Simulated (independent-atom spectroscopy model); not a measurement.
Model calculation of the specular X-ray reflectivity by Parratt recursion with Névot-Croce roughness and Henke factors; no beam divergence or background; θ is the grazing angle of incidence, not 2θ. Photon energy 8047.8 eV (λ = 1.5406 Å).

Q: A film of B₄C lies on MgO (density 3.58 g/cm³, roughness 0.78 nm). What thickness, density and surface roughness give this curve?

(θ (°), log₁₀ R): (0.100, 0.00), (0.150, 0.00), (0.200, 0.00), (0.250, -0.02), (0.300, -1.44), (0.350, -3.54), (0.400, -2.47), (0.450, -2.28), (0.500, -2.29), (0.550, -2.40), (0.600, -2.59), (0.650, -2.83), (0.700, -3.16), (0.750, -3.61), (0.800, -4.21), (0.850, -4.60), (0.900, -4.26), (0.950, -4.02), (1.000, -3.93), (1.050, -3.93), (1.100, -4.02), (1.150, -4.16), (1.200, -4.38), (1.250, -4.67), (1.300, -5.02), (1.350, -5.35), (1.400, -5.40), (1.450, -5.26), (1.500, -5.16), (1.550, -5.13), (1.600, -5.16), (1.650, -5.25), (1.700, -5.40), (1.750, -5.60), (1.800, -5.83), (1.850, -6.06), (1.900, -6.21), (1.950, -6.26), (2.000, -6.24), (2.050, -6.23), (2.100, -6.26), (2.150, -6.33), (2.200, -6.43), (2.250, -6.57), (2.300, -6.73), (2.350, -6.90), (2.400, -7.05), (2.450, -7.16), (2.500, -7.23), (2.550, -7.29), (2.600, -7.34), (2.650, -7.41), (2.700, -7.50), (2.750, -7.62), (2.800, -7.75), (2.850, -7.88), (2.900, -8.02), (2.950, -8.14), (3.000, -8.25), (3.050, -8.34)

A: The curve was made with thickness 8.16 nm, density 2.23 g/cm³ and roughness 0.55 nm. In a fit the fringe spacing fixes the thickness, the fringe contrast the density (the film is lighter than the substrate, whose critical angle can dominate), and the decay at high angle the roughness. Three successive clear minima on this grid, from 0.85° to 1.95°, give λ/(2Δsin θ) ≈ 8.0 nm without a refraction correction.
